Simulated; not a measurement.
Consider the following.

NiRuN₂:
```
CELL_PARAMETERS angstrom
      1.38017     0.79684     6.08903
     -1.38017     0.79684     6.08903
      0.00000    -1.59368     6.08903
ATOMIC_POSITIONS crystal
  Ru 0.50000 0.50000 0.50000
  Ni 0.00000 0.00000 0.00000
  N  0.90304 0.90304 0.90304
  N  0.09696 0.09696 0.09696
```

This is the PBEsol-relaxed structure.

Task: All from PBEsol (plane waves, PAW), unless another level is named. Estimate the electronic character.

Result: metallic (no gap).

Task: Predict the formation energy from the elements (no fitted shifts).

Result: 398 meV/atom.

Task: And the density of states at the Fermi level?

Result: 1.2 states/eV per atom (mean over ±0.08 eV).

Space group R-3m. The start of the workflow was typed in or built on a structure type; neither database checked (COD, Materials Project) lists it. Whether it is the stable phase at ambient conditions was not checked. Symmetry was held in the PBEsol relaxation; whether a distortion lowers the energy is not shown. The workflow began spin-polarised and lost its moments. Its formation energy is positive at this level, so the cell may be metastable or incomplete. Other orbital occupations within this spin state were not tried. The references are the lowest solids computed at this level, not always the standard phases (solids in place of the gases). Spin–orbit coupling is left out wherever it is not named.

Potentials: the later of the program's two PAW sets.
